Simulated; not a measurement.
ZrN (rock salt), relaxed with LDA (plane waves, PAW): a = 4.525 Å, b = 4.525 Å, c = 4.525 Å, α = 90.00°, β = 90.00°, γ = 90.00°.

| Quantity | Result |
|---|---|
| ΔH_f (eV/atom) | -2.11 |
| B₀ by P(V) fit (GPa) | 283 |

Problem. The same phase is relaxed and computed with PBE in the same code. What are the cell and these values now?

Solution. a = 4.595 Å, b = 4.595 Å, c = 4.595 Å, α = 90.00°, β = 90.00°, γ = 90.00°.

ΔH_f (eV/atom): -1.72
B₀ by P(V) fit (GPa): 249

All cells were relaxed under the symmetry of their starts (and spin orders); stability against distortions was not tested throughout. Named crystals with no word on spin ran without spin polarisation. Spin–orbit coupling is left out wherever it is not named.

Potentials: the earlier of the program's two PAW sets. The files were generated under PBE; for other functionals the program regenerates the frozen cores, and for LDA and PBEsol the local potential too.

The program is a plane-wave DFT code.

Formation energies count from the lowest solids of the elements computed at the same level, not from gases.
